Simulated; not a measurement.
SiC (rock salt), relaxed with PBEsol (plane waves, PAW): a = b = c = 4.033 Å, α = β = γ = 90.00°.

```
Quantity              Result
--------------------  ------
ΔH_f (eV/atom)          0.39
B₀ by P(V) fit (GPa)     257
K_Hill (GPa)             258
G_Hill (GPa)             223
Θ_D (K)                 1200
```

**Question.** The same phase is relaxed and computed with r²SCAN in the same code. What are the cell and these values now?

**Answer.** a = 4.028 Å, b = 4.028 Å, c = 4.028 Å, α = 90.00°, β = 90.00°, γ = 90.00°.

* **ΔH_f (eV/atom)**: 0.52
* **B₀ by P(V) fit (GPa)**: 266
* **K_Hill (GPa)**: 264
* **G_Hill (GPa)**: 250
* **Θ_D (K)**: 1270

Not the usual ambient phase: SiC, rock salt. All cells were relaxed under the symmetry of their starts (and spin orders); stability against distortions was not tested throughout.

Potentials: the later of the program's two PAW sets.

The program is a plane-wave DFT code.

Formation energies count from the lowest solids of the elements computed at the same level, not from gases.
